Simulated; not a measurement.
A starting guess for SiO2:

```xyz
9
Lattice="4.9164 0.0000 0.0000 -2.4582 4.2577 0.0000 0.0000 0.0000 5.4084" Properties=species:S:1:pos:R:3 pbc="T T T"
Si     2.3094     0.0000     3.6056
Si    -1.1547     2.0000     1.8028
Si     1.3035     2.2577     0.0000
O      1.3754     1.1393     4.2487
O      3.2420     0.6215     2.4459
O      2.7571     2.4970     0.6431
O      0.2990     1.7607     1.1597
O     -1.0828     3.1184     2.9625
O      0.7839     3.6362     4.7653
```

**Question.** What pressure and largest force component does PBEsol in a plane-wave PAW code find here?

**Answer.** 4.0 GPa and 0.24 eV/Å.

**Question.** Cell and atoms are relaxed under the start's symmetry. What changes?

**Answer.** The volume grows by 1.9 % and the energy changes by -3 meV/atom; space group P3_221. Structure at the end of this first relaxation, on a 6×6×5 k-mesh:
```xyz
9
Lattice="4.9477 0.0000 0.0000 -2.4739 4.2848 0.0000 0.0000 0.0000 5.4407" Properties=species:S:1:pos:R:3 pbc="T T T"
Si     2.3270     0.0000     3.6271
Si    -1.1635     2.0152     1.8136
Si     1.3104     2.2696     0.0000
O      1.3805     1.1441     4.2735
O      3.2667     0.6235     2.4599
O      2.7744     2.5173     0.6464
O      0.3005     1.7676     1.1672
O     -1.0934     3.1408     2.9807
O      0.7928     3.6613     4.7943
```

The cell was relaxed with PBEsol under the symmetry of its start.

Potentials: the later of the program's two PAW sets.
